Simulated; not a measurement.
WO$_{3}$: computed property card

WO3:
```
WO3
1.0
    3.78333     0.00000     0.00000
    0.00000     3.78333     0.00000
    0.00000     0.00000     3.78333
W O
1 3
Direct
  0.00000   0.00000   0.00000
  0.00000   0.00000   0.50000
  0.50000   0.00000   0.00000
  0.00000   0.50000   0.00000
```

Space group Pm-3m (No. 221), ReO3 type; conventional cell a = 3.783 Å, b = 3.783 Å, c = 3.783 Å, α = 90.00°, β = 90.00°, γ = 90.00°.

Method: the unnamed program at the HSE06 level (PAW). Structure relaxed to zero pressure with the same functional. Other levels are named where they apply.

Cell and energy:

* **Volume per atom**: 13.54 Å³
* **Density**: 7.11 g/cm³

Electronic structure:

* **Band gap**: 1.75 eV (indirect)
* **Valence-band maximum**: at R
* **Conduction-band minimum**: at Γ
* **Smallest direct gap on the standard path**: 2.85 eV
* **Gap with spin–orbit coupling**: 1.56 eV (at the special points and the edges found without it)

Mechanics:

Bulk modulus (Birch–Murnaghan fit): 268 GPa
Pressure derivative B′: 4.4

Charges:

Bader charges: W +3.34, O -1.11 e

The first step of the workflow began from a Materials Project structure, measured or hypothetical; the Crystallography Open Database copy checked does not list it. COD files the formula under space group No. 2, 14, 62, 129, 130, 191. Its standing as an ambient phase is unchecked. The cell was relaxed with HSE06 under the symmetry of its start; its stability against distortions is not shown here. No spin polarisation was allowed. The hybrid was solved on a coarse mesh, the path and, where they were found, the r²SCAN edge points; its band edges are the extreme levels among these. Spin–orbit coupling is left out wherever it is not named.

Potentials: the earlier of the program's two PAW sets. The files were generated under PBE; for other functionals the program regenerates the frozen cores, and for LDA and PBEsol the local potential too.
